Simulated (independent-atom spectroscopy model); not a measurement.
## Microprobe k-ratios of Sr₂MnGaO₅

Material: Sr₂MnGaO₅, density 5.075 g/cm³ (from a DFT-relaxed cell). k-ratios are calculated against notional pure-element standards by Monte Carlo with 8000 tracks; absorption is included, secondary fluorescence is not, and H to Be give no line. Absorption of lines under 1 keV comes from tables that are poor there, so their k-ratios are uncertain by tens of per cent; lines near an edge of the matrix are ill-defined too.

Beam 20 keV at normal incidence, take-off angle 40°.

```
 line  mass share (%)  k-ratio  k / mass fraction  escaping fraction  mean depth (nm)
Sr Lα            46.1    0.341               0.74               0.56              570
Mn Kα            14.5    0.138               0.95               0.94              480
Ga Kα            18.4    0.172               0.94               0.98              390
 O Kα            21.1   0.0590               0.28               0.12              620
```

Run: 0.80 s of CPU time on 1 thread of Intel(R) Xeon(R) Processor @ 2.60GHz (shared host), peak memory 0.87 GiB. The time includes the standards where they had not yet been cached.
